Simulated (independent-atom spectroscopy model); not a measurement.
# RbNiCl₃: calculated X-ray and electron spectroscopy data

Density 3.363 g/cm³ (from a cell in the Crystallography Open Database); formula mass 251 g/mol; mass fractions Rb 34.1 %, Ni 23.4 %, Cl 42.5 %.

**X-ray fluorescence.** Simulated primary fluorescence of a thick homogeneous sample (Sherman equation, xraylib cascade cross sections); no secondary enhancement or detector response. Only a fixed set of main lines is modelled (Kα, Kβ; from Sc Lℓ, Lη, Lα, Lβ1-4,6,15, Lγ1-3; from Gd Mα and Mβ, which are rough), and Siegbahn partners within 80 eV are merged at their weighted mean. Lines under 1 keV or 0.3 % are left out.

Conditions: 59.54 keV photons, incidence 60°, take-off 40° from the surface.

```tsv
energy (keV)	assignment	relative intensity	depth (μm)
7.472	Ni Kα1,2	8.0	17
8.265	Ni Kβ1,3	1.4	22
13.375	Rb Kα1,2	100.0	44
14.958	Rb Kβ1,3	21.0	60
15.185	Rb Kβ2	2.5	62
```

The depth is the 1/e sampling depth of each line in this geometry.

**Electron mean free paths.** Calculated: TPP-2M for λ, Dirac partial waves of free atoms for elastic scattering, and the effective attenuation length L = λ(1 − 0.738 ω), ω being the single-scattering albedo. The TPP-2M gap parameter is set to 0, which shortens the paths if the solid is an insulator. Both formulas are extrapolated above 2 keV.

TPP-2M valence count per formula unit: 32; free-electron plasmon energy 18.9 eV.

```
energy (eV)  inelastic λ (nm)  elastic (nm)  transport (nm)  albedo  attenuation length (nm)
        200             0.720         0.617            1.65   0.304                    0.559
        700              1.67          1.21            6.20   0.212                     1.41
       1000              2.19          1.49            9.84   0.182                     1.90
       1400              2.85          1.83            15.6   0.154                     2.52
       2000              3.79          2.29            25.9   0.127                     3.43
       2720              4.86          2.80            41.0   0.106                     4.48
       4100              6.82          3.73            76.8   0.082                     6.41
       5000              8.05          4.28             104   0.072                     7.63
```

**Photon attenuation.** Computed as the mass-weighted sum of elemental attenuation coefficients from the Elam tables.

```csv
hν (keV),μ/ρ (cm²/g),half-value layer (mm),photo (%),coherent (%),incoherent (%)
4.96,342.6,0.00602,99.3,0.7,0.0
15.7,59.26,0.0348,98.5,1.3,0.2
17.48,44.67,0.0461,98.3,1.5,0.2
20,31.23,0.0660,97.9,1.7,0.4
30,10.31,0.200,95.8,2.9,1.2
40,4.659,0.442,93.0,4.1,2.9
80,0.7548,2.73,74.5,7.9,17.6
122.1,0.3104,6.64,50.8,9.0,40.2
188,0.1683,12.2,25.6,7.4,67.0
661.7,0.07363,28.0,1.8,1.5,96.7
```

**Photoelectron survey.** Simulated survey. Each area is atoms × Dirac-Hartree-Slater cross section × dipole angular factor (unpolarised light) × TPP-2M mean free path, with flat transmission and tabulated elemental binding energies, so there are no chemical shifts. The TPP-2M gap parameter is set to 0, which shortens the paths if the solid is an insulator. At this photon energy non-dipole terms are ignored and TPP-2M is extrapolated. Listed are full shells bound by more than 14 eV, with kinetic energy above 150 eV and area above 1 % of the strongest (a doublet is listed only if both partners pass the cuts on binding and kinetic energy, and then whole if its stronger partner passes 1 %); Auger lines and the 2s levels of N, O and F are left out, and shallow levels are bands in real solids.

Conditions: photon energy 2984.3 eV, 54.7° between source and analyser.

Peaks as binding energy (eV) (assignment, relative intensity): 15.3 (Rb 4p3/2, 2.5), 16.3 (Rb 4p1/2, 1.4), 18.0 (Cl 3s, 3.6), 30.5 (Rb 4s, 2.1), 66.2 (Ni 3p3/2, 7.1), 68.0 (Ni 3p1/2, 3.7), 110.8 (Ni 3s, 6.8), 112.0 (Rb 3d5/2, 7.0), 113.0 (Rb 3d3/2, 4.9), 200.0 (Cl 2p3/2, 14.4), 202.0 (Cl 2p1/2, 7.5), 239.1 (Rb 3p3/2, 23.4), 248.7 (Rb 3p1/2, 12.5), 270.0 (Cl 2s, 31.4), 326.7 (Rb 3s, 14.2), 852.7 (Ni 2p3/2, 47.8), 870.0 (Ni 2p1/2, 25.0), 1008.6 (Ni 2s, 33.3), 1804.0 (Rb 2p3/2, 100.0), 1864.0 (Rb 2p1/2, 51.2), 2065.0 (Rb 2s, 32.8), 2822.0 (Cl 1s, 69.8).
